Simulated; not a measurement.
Zr$_{2}$NS$_{2}$:
```
CELL_PARAMETERS angstrom
      3.43935     0.00000     0.00000
     -1.71968     2.97857     0.00000
      0.00000     0.00000    38.00000
ATOMIC_POSITIONS crystal
  S  0.33333 0.66667 0.42465
  Zr 0.66667 0.33333 0.46598
  N  0.00000 0.00000 0.50000
  Zr 0.33333 0.66667 0.53402
  S  0.66667 0.33333 0.57535
```
The layer is periodic in x and y and isolated along z.

Relaxed with PBE.

Task: All from plane-wave PAW PBE, unless another level is named. Give the electronic character.

Result: metallic.

Task: Next, the work function?

Result: 5.79 eV.

Task: Give the gap with spin–orbit coupling.

Result: none.

Space group P-3m1 (M2XT2 MXene (fcc sites)-type). The layer was typed in or built on a layer type; whether it exists free-standing was not checked. The PBE relaxation kept the symmetry of its start; its stability against distortions is not shown here. The workflow began spin-polarised and lost its moments. Scalar-relativistic: spin–orbit coupling is off unless named, which matters more the heavier the elements.

Potentials: the later of the program's two PAW sets.
